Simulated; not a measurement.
## Relaxing AgSn

Computed with DFT PBE, scalar-relativistic, plane waves, PAW. Settings: 420 eV cutoff, 14×14×10 k-mesh, Gaussian smearing of 0.10 eV, no spin polarisation.

What was changed in TlSn: Tl → Ag on all its sites, cell and atoms relaxed.

Input:

```yaml
crystal:
  lattice:
    - [3.2682923814, 0.0, 0.0]
    - [0.0, 3.2682923814, 0.0]
    - [0.0, 0.0, 4.1984022919]
  atoms:
    - { symbol: Ag, position: [0.0, 0.0, 0.0] }
    - { symbol: Sn, position: [0.5, 0.5, 0.5] }
basis:
  ecutwfc: 420
kpoints:
  mp_grid: { grid: [14, 14, 10] }
hamiltonian:
  xc: pbe
scf:
  occupations: { method: gaussian, width: 0.1 }
output:
  forces: true
  stress: true
  eigenvalues: true
relax:
  adjacent_minimum: "off"
  f_tol: 0.01
  max_steps: 60
  cell: { stress_tol: 0.1 }
```

F is the free energy. Steps run on the plane waves of an earlier cell, but the last one, and at times one on the way, on a freshly chosen basis, so a repeated geometry can differ a little in energy.

Steps:

```csv
step,F − F(1) (eV),largest force component (eV/Å),V (Å³/atom),P (GPa)
1,0.0000,0.000,22.423,0.01
2,-0.0006,0.000,22.431,-0.03
3,-0.0010,0.000,22.325,0.23
4,-0.0010,0.000,22.474,-0.18
5,-0.0012,0.000,22.408,0.00
6,-0.0011,0.000,22.408,0.00
```

Relaxed structure:

```cif
data_structure
_symmetry_space_group_name_H-M 'P 1'
_symmetry_Int_Tables_number 1
_cell_length_a 3.2421
_cell_length_b 3.2421
_cell_length_c 4.2638
_cell_angle_alpha 90.000
_cell_angle_beta 90.000
_cell_angle_gamma 90.000
_cell_volume 44.82
loop_
_atom_site_label
_atom_site_type_symbol
_atom_site_fract_x
_atom_site_fract_y
_atom_site_fract_z
_atom_site_occupancy
Ag1 Ag 0.00000 0.00000 0.00000 1
Sn1 Sn 0.50000 0.50000 0.50000 1
```

It takes space group P4/mmm (No. 123, tetragonal). Conventional cell: a = 3.242 Å, b = 3.242 Å, c = 4.264 Å, α = 90.00°, β = 90.00°, γ = 90.00°. Around Ag (site symmetry 4/mmm) lie 8 Sn at 3.13 Å and 4 Ag at 3.24 Å. Sn (site symmetry 4/mmm) is surrounded by 8 Ag at 3.13 Å and 4 Sn at 3.24 Å.

The run converged. The run took about 40 core-seconds.